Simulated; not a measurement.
Data:

TiSi₂:
```cif
data_Si4Ti2
_chemical_formula_sum 'Ti2 Si4'
_space_group_name_H-M_alt 'P 1'
_space_group_IT_number 1
_cell_length_a 7.00982
_cell_length_b 7.00982
_cell_length_c 3.57945
_cell_angle_alpha 90.000
_cell_angle_beta 90.000
_cell_angle_gamma 150.696
loop_
_space_group_symop_operation_xyz
  'x, y, z'
loop_
_atom_site_label
_atom_site_type_symbol
_atom_site_fract_x
_atom_site_fract_y
_atom_site_fract_z
_atom_site_occupancy
Ti1 Ti 0.89686 0.10314 0.75000 1
Ti2 Ti 0.10314 0.89686 0.25000 1
Si1 Si 0.55920 0.44080 0.75000 1
Si2 Si 0.44080 0.55920 0.25000 1
Si3 Si 0.24970 0.75030 0.75000 1
Si4 Si 0.75030 0.24970 0.25000 1
```

This is the PBE-relaxed structure.

Task: All from plane-wave PAW PBE, unless another level is named. Give the electronic character.

Result: metallic (no gap).

Task: And the formation energy from the elements (no fitted shifts)?

Result: -0.56 eV/atom.

Task: What about the density of states at the Fermi level?

Result: 0.24 states/eV per atom (mean over ±0.08 eV).

Space group Cmcm. The cell was relaxed with PBE under the symmetry of its start; of distortions, only those at the zone centre were tested. No spin polarisation was allowed. The references are the lowest solids computed at this level, not always the standard phases.

Potentials: the later of the program's two PAW sets.
